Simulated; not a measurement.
Relaxed IrO2 (rutile):

```
CELL_PARAMETERS angstrom
      4.52931     0.00000     0.00000
      0.00000     4.52931     0.00000
      0.00000     0.00000     3.17991
ATOMIC_POSITIONS crystal
  Ir 0.00000 0.00000 0.00000
  Ir 0.50000 0.50000 0.50000
  O  0.30844 0.30844 0.00000
  O  0.80844 0.19156 0.50000
  O  0.19156 0.80844 0.50000
  O  0.69156 0.69156 0.00000
```

Scan: atom 1 (Ir, nearest neighbour O at 1.976 Å; its periodic images, 3.2 Å or more away, move with it) is displaced along Cartesian x, direction (1.000, 0.000, 0.000) in Cartesian axes, by s. The other atoms stay.

The numbers are results of PBE (plane waves to 420 eV, PAW, scalar-relativistic), not measurements. k mesh 8×8×12 (Γ-centred), Fermi-Dirac smearing 0.05 eV. The energy includes the smearing's −TS. With partly filled bands, energies and forces of such displacements shift with the k mesh and the smearing. IrO2 is run without spin polarisation and with no Hubbard U. IrO2 was relaxed with its symmetry unable to fall. Spin-orbit coupling is left out, though Ir is heavy. The PAW data are the program's earlier set. The zero of ΔE is the undisplaced structure. The last digit holds for this mesh only.

| s (Å) | ΔE (meV/cell) |
|---|---|
| -0.400 | 2632.7 |
| -0.320 | 1718.0 |
| -0.240 | 980.5 |
| -0.160 | 440.3 |
| -0.080 | 110.7 |
| 0.000 | 0.0 |
| 0.080 | 110.7 |
| 0.160 | 440.3 |
| 0.240 | 980.5 |
| 0.320 | 1718.0 |
| 0.400 | 2632.7 |

### Question
What force constant k = d²E/ds² at s = 0 does the table give?

### Answer
35 eV/Å². It is the second difference of the nearest points, corrected with the next pair.

### Question
With k = 34.68 eV/Å² from the forces, is the well harmonic out to s = 0.400 Å?

### Answer
½ks² = 2774 meV/cell against the computed 2633 meV/cell, so the well is softer than harmonic there.

(For displaced atoms, the force is minus the slope of the energy, and its curvature is a force constant, which sets phonon frequencies.)
